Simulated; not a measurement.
## TiO2 (P4_2/mnm): gap, valleys and masses

```
CELL_PARAMETERS angstrom
4.54816 0.00000 0.00000
0.00000 4.54816 0.00000
0.00000 0.00000 2.91713
ATOMIC_POSITIONS crystal
Ti 0.00000 0.00000 0.00000
Ti 0.50000 0.50000 0.50000
O 0.30397 0.30397 0.00000
O 0.19603 0.80397 0.50000
O 0.69603 0.69603 0.00000
O 0.80397 0.19603 0.50000
```

Level of theory, where no other is named: LDA, all-electron LAPW, scalar-relativistic. k mesh 6×6×8, fixed occupations, basis error target 1 meV/atom. The cell was relaxed by PAW under this functional.

Extrema are searched on a 6×6×10 mesh and refined by Newton steps; masses come from band slopes 0.005 Å⁻¹ away, 1/m* = (1/ħ²) d²E/dk², negative for holes (the finite step makes the lightest masses up to about 3 % heavy). k is in units of the reciprocal vectors.

Problem. Where are the band edges, and is the gap direct?

Solution. The valence maximum lies at Gamma (0.000, 0.000, 0.000) and the conduction minimum at Gamma (0.000, 0.000, 0.000), so the Kohn-Sham gap of 1.854 eV is direct. A further conduction extremum at R (0.000, -0.500, -0.500) lies 0.036 eV from the edge (2 equivalent points). A further conduction extremum at M (-0.500, -0.500, 0.000) lies 0.041 eV from the edge (1 equivalent point).

Problem. What are the electron masses at the edge?

Solution. The principal masses are 0.513, 1.07, 1.07 mₑ. One valley has a density-of-states mass (m₁m₂m₃)^(1/3) = 0.837; the direction-averaged conductivity mass 3/Σ(1/mᵢ) is 0.785 mₑ.

Problem. What are the hole masses at the edge?

Solution. The principal masses are 2.52, 2.52, 4.05 mₑ. One valley has a density-of-states mass (m₁m₂m₃)^(1/3) = 2.95; the direction-averaged conductivity mass 3/Σ(1/mᵢ) is 2.88 mₑ.

Problem. Along the Cartesian direction x the conduction slope is 0.03563 eV·Å one step out. What is it four steps out, and what does that say?

Solution. 0.1422 eV·Å, 3.991 times the first; a parabola would give 4, so the band is nearly parabolic here.

Problem. What electronic dielectric constant and refractive index follow from the same bands (independent particles)?

Solution. ε∞ = (7.72, 7.72, 9.02), so n ≈ √ε∞ = 2.86 (mean over directions) well under the gap and the normal reflectivity is ((n − 1)/(n + 1))² = 0.232. Local fields, left out here, lower ε∞ by several per cent.

Problem. What gap does PAW give in the same cell?

Solution. 1.858 eV, 4 meV from the LAPW value.

Known limits: semilocal gaps are low, and what follows the gap (onsets, screening, light masses) shifts with it; other valleys lie close above the edge, and their spacing can be off by tenths of an eV; the frozen-core PAW files of the compared runs were fitted under PBE, their cores solved anew for this functional.

Time and hardware: 3 timed runs behind this (inputs of 6 atoms) took 4.1 s to 2 min of wall time each, on 2 threads of Arm Neoverse V2. For example: LDA band structure, 2 min. Launch command: `dft run input.yaml --threads 2 --pin off --max-ram 6144MiB --backend cpu --events-out ev --progress --plain --runs-dir out`. The hosts were shared with other jobs. The program was a development build.
